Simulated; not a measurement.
A run. Input:

Input:
```yaml
crystal:
  lattice:
    - [0.0, 2.7400404688, 2.7400404688]
    - [2.7400404688, 0.0, 2.7400404688]
    - [2.7400404688, 2.7400404688, 0.0]
  atoms:
    - { symbol: Li, position: [0.0, 0.0, 0.0] }
    - { symbol: Br, position: [0.5, 0.5, 0.5] }
kpoints:
  mp_grid: { grid: [9, 9, 9] }
hamiltonian:
  xc: r2scan
  pseudopotentials: { kind: paw }
scf:
  occupations: { method: fixed }
phonons:
  method: dfpt
  response_accuracy: low
  eigenvectors: true
  rigid_motions: translations
  dielectric: true
  raman: true
```

Output (shortened):

```
zone centre: on kpoints.mp_grid the ground state, and the responses unless they are solved on pairs of k-points, stand on 75 of the mesh's 729 k-points, …
Pseudopotentials: kind: paw
Pseudopotential: Li, paw, valence charge 3
Pseudopotential: Br, paw, valence charge 7
Functional definition: r2SCAN
Crystal: 2 atoms, lattice volume = 41.143 Å³
Basis set: ecut = 500 eV, 1037 PW (Γ), exchange–correlation on 300×300×300 points (1000 copies of the dense FFT grid, shifted against one another)
Bands: 9, of which v1, the nominal top of the filled ones, is band 5 counted from 1 (4 counted from 0)
Symmetry: 48 space group operations
k-points: 75 of 729 (irreducible under 8 space group operations, time reversal used)
PAW frozen core: Br, regenerated for the run's functional
Initial wavefunctions: pseudopotential atomic-orbital guess
Eigensolver: davidson
Functional: x = r2scan, c = r2scan; τ floored in thin density (d = 2e-4 eV/Å³)
SCF iter   1: F=—  HF=-3001.445449 eV  |F-HF|=—  |Δ(HF+E_count)|=         —  Δρ=2.39e-3  dr2=2.92e-3  dr2_τ=2.81e-3  ethr=1.77e-3  ⟨swp⟩=6.0  Hψ=4424  notcnv=0  defer=131
all-band conjugate gradients solve this SCF's bands
preconditioner: auto → none
SCF iter   2: F=—  HF=-3001.463527 eV  |F-HF|=—  |Δ(HF+E_count)|=   1.81e-2  Δρ=1.14e-3  dr2=4.60e-4  dr2_τ=2.99e-5  ethr=2.92e-5  ⟨swp⟩=3.0  Hψ=1888  notcnv=0  defer=134
SCF iter   3: F=—  HF=-3001.463733 eV  |F-HF|=—  |Δ(HF+E_count)|=   2.05e-4  Δρ=1.74e-4  dr2=9.93e-6  dr2_τ=2.49e-6  ethr=4.60e-6  ⟨swp⟩=3.0  Hψ=1205  notcnv=0  defer=145
SCF iter   4: F=—  HF=-3001.463742 eV  |F-HF|=—  |Δ(HF+E_count)|=   9.53e-6  Δρ=2.17e-5  dr2=1.13e-7  dr2_τ=1.28e-8  ethr=9.93e-8  ⟨swp⟩=2.7  Hψ=1099  notcnv=0  defer=124
SCF iter   5: F=—  HF=-3001.463742 eV  |F-HF|=—  |Δ(HF+E_count)|=   1.12e-7  Δρ=5.42e-6  dr2=2.21e-8  dr2_τ=7.39e-10  ethr=1.13e-9  ⟨swp⟩=2.1  Hψ=986  notcnv=0  defer=10
SCF iter   6: F=—  HF=-3001.463742 eV  |F-HF|=—  |Δ(HF+E_count)|=   6.59e-9  Δρ=2.24e-6  dr2=3.48e-9  dr2_τ=1.22e-10  ethr=2.21e-10  ⟨swp⟩=2.1  Hψ=971  notcnv=0  defer=9
SCF iter   7: F=-3001.463742 eV  HF=-3001.463742 eV  |F-HF|=4.09e-12  |Δ(HF+E_count)|=  3.06e-10  Δρ=1.19e-7  dr2=7.82e-12  dr2_τ=2.85e-13  ethr=1.00e-12  ⟨swp⟩=7.3  Hψ=4492  notcnv=0
SCF 1 converged in 7 iterations: F = -3001.463742 eV  dr2 = 7.82e-12
NSCF: frozen V_eff on 5 k-points
DFPT response loops at Γ: preconditioner auto → none (the input reference at scf.mixing.eps_inf says where Resta's filter doesn't serve); β = 0.50 …
── the response to a field inside a basis, on 10×10×10 k-points: an SCF that follows is theirs, and a resumed run solves both again ──
Crystal: 2 atoms, lattice volume = 41.143 Å³
Bands: 6, of which v1, the nominal top of the filled ones, is band 5 counted from 1 (4 counted from 0)
k-points: 110 of 1000 (irreducible under 12 space group operations)
Initial density: handed on by an earlier stage of this run
Initial wavefunctions: pseudopotential atomic-orbital guess (no wavefunctions were taken with the density)
Eigensolver: Dense (110 Hₖ)
SCF iter   1: F=—  HF=-3001.462715 eV  |F-HF|=—  |Δ(HF+E_count)|=         —  Δρ=5.03e-5  dr2=2.50e-7  dr2_τ=1.68e-7  ethr=1.00e-1
all-band conjugate gradients don't solve this SCF's bands (scf.eigensolver.kind)
preconditioner: auto → none
SCF iter   2: F=—  HF=-3001.462716 eV  |F-HF|=—  |Δ(HF+E_count)|=   1.06e-6  Δρ=2.54e-5  dr2=5.60e-8  dr2_τ=3.04e-8  ethr=2.50e-9
SCF iter   3: F=—  HF=-3001.462716 eV  |F-HF|=—  |Δ(HF+E_count)|=   5.62e-8  Δρ=4.95e-6  dr2=2.78e-9  dr2_τ=1.11e-9  ethr=5.60e-10
SCF iter   4: F=-3001.462716 eV  HF=-3001.462716 eV  |F-HF|=1.96e-11  |Δ(HF+E_count)|=   4.66e-8  Δρ=4.42e-7  dr2=4.97e-11  dr2_τ=4.84e-12  ethr=2.78e-11
SCF 1 converged in 4 iterations: F = -3001.462716 eV  dr2 = 4.97e-11
DFPT response loops at Γ: mixed as the last ones told, above
DFPT response loops at Γ: mixed as the last ones told, above
DFPT response loops at Γ: mixed as the last ones told, above
SCF converged after 7 iterations
Free energy (F): -3001.463742 eV
Harris-Foulkes:  -3001.463742 eV  (|F-HF|=4.09e-12)
Internal energy: -3001.463742 eV  (E = F + TS)
E sigma→0 (E₀):  -3001.463742 eV
Fermi energy:    1.774876 eV
--- Per-component energies (eV) ---
  E_band       = -108.477457
  E_kinetic    = 156.661672
  E_local      = -310.683879  (includes V_loc(G=0)·N_el)
  E_nonlocal   = 36.732406
  E_hartree    = 79.767302
  E_xc         = -262.306515
  E_vxc        = -130.863596  (∫ρ·V_xc dr)
  E_paw        = -2291.971837  (= ΣΔE_a)
  E_vpaw       = -26.571765  (= ΣTr[D̂ρ^β])
  E_aug_tail   = -0.000094  (compensation charges beyond the density's cutoff)
  E_vtau       = 6.713225  (kinetic-family band-sum trace: ∫τ·v_τ [+ j·A + Jᵃ·Aᵃ] dr)
  E_ewald      = -409.504604
  E_core_change = -0.158194  (= ΣΔE_core)
  E_smearing   =  0.000000  (= −TS)
  E_closure    =  0.000000  (closes the sum)
  Σ components = -3001.463742   (vs F -3001.463742, Δ=0.00e0)
  [band-id]    e_kinetic+e_local+e_nonlocal+2·e_hartree+e_vxc+e_vpaw+e_augmentation_tail+e_vtau = -108.477427   (vs E_band -108.477457, Δ=3.02e-5)
--- Band table (eV; the first three rows and the last of 75) ---
  k-point 0: bands = ["-43.8747", "-12.1608", "1.7749", "1.7749", "1.7749", "7.6513", "13.0108", "13.0108", "13.0108"]
  k-point 1: bands = ["-43.8746", "-12.1062", "1.3029", "1.7382", "1.7382", "8.0827", "12.3993", "12.9962", "12.9962"]
  k-point 2: bands = ["-43.8743", "-11.9624", "0.3258", "1.6495", "1.6495", "8.6065", "12.0790", "12.0790", "12.2238"]
  k-point 74: bands = ["-43.8734", "-11.4628", "-0.5744", "-0.2287", "0.6838", "10.4471", "11.1521", "11.6182", "12.8169"]
  band table: 9 of 9 bands, residual norms ≤ 1.0e-3 eV
--- Phonons (Γ-DFPT): 2 representative perturbations + reference, on 75 of 729 k-points (Σ response iterations 10) ---
  k mesh reduced under 8 symmetry operations, with k and −k counted as one. Each operation leaves every solved perturbation unchanged …
  ASR residual: 1.533e-4 → 0.000e0 eV/Å²; symmetrization residual: 7.643e-6 eV/Å²
  ASR residual per site (eV/Å²): 4.62e-5 1.53e-4
  Γ frequencies (cm⁻¹): 0.00 0.00 0.00 158.57 158.57 158.57
  ε∞ (high-frequency dielectric tensor):
        3.215170     0.000000     0.000000
        0.000000     3.215170     0.000000
        0.000000     0.000000     3.215170
  ε⁰ (static dielectric tensor: ions relaxed, cell fixed):
       14.318386     0.000000     0.000000
        0.000000    14.318386     0.000000
        0.000000     0.000000    14.318386
  ε⁰ − ε∞ (ionic part):
       11.103216     0.000000     0.000000
        0.000000    11.103216     0.000000
        0.000000     0.000000    11.103216
  softest optical mode at Γ: 158.57 cm⁻¹; the repairs (sum rule, projections) moved no ω² at Γ by more than (1.90 cm⁻¹)²
  Born effective charges Z* (e; rows j = field, columns β = displacement):
    site 0:
         1.22092    0.00000    0.00000
         0.00000    1.22092    0.00000
         0.00000    0.00000    1.22092
    site 1:
        -1.22092    0.00000    0.00000
         0.00000   -1.22092    0.00000
         0.00000    0.00000   -1.22092
  Z* charge neutrality: 6.337e-5 e pre-enforcement
  k-mesh period / interband length: 34.9 Å / 1.44 Å = 24.27 at k = (0.0000, 0.0000, 0.4444), direct gap 6.729 eV — 14 or more, which is no proof of convergence
  Raman tensors (in the event stream and the table raman_tensors.tsv) …
  optical modes at Γ without the LO–TO term, one row a degenerate level:
      ω (cm⁻¹)  modes    IR ((D/Å)²/amu)  static Raman (Å⁴/amu)  depolarisation
        158.57      3            16.1573                 0.0000               —
  optical modes at Γ + LO–TO along q̂ = [1.0000, 0.0000, 0.0000]:
      ω (cm⁻¹)  modes    IR ((D/Å)²/amu)  static Raman (Å⁴/amu)  depolarisation
        158.57      2            10.7715                 0.0000               —
        334.64      1             5.3858                 0.0000               —
  optical modes at Γ + LO–TO along q̂ = [0.0000, 1.0000, 0.0000]:
      ω (cm⁻¹)  modes    IR ((D/Å)²/amu)  static Raman (Å⁴/amu)  depolarisation
        158.57      2            10.7715                 0.0000               —
        334.64      1             5.3858                 0.0000               —
  optical modes at Γ + LO–TO along q̂ = [0.0000, 0.0000, 1.0000]:
      ω (cm⁻¹)  modes    IR ((D/Å)²/amu)  static Raman (Å⁴/amu)  depolarisation
        158.57      2            10.7715                 0.0000               —
        334.64      1             5.3858                 0.0000               —
```

Cost: roughly 22 core-minutes on shared cores.

Space group Fm-3m (rock salt). The cell was relaxed with r²SCAN under the symmetry of its start; phonons on a q-mesh show no instability. Spin–orbit coupling is left out wherever it is not named.

Potentials: the later of the program's two PAW sets.

The program is a plane-wave DFT code.
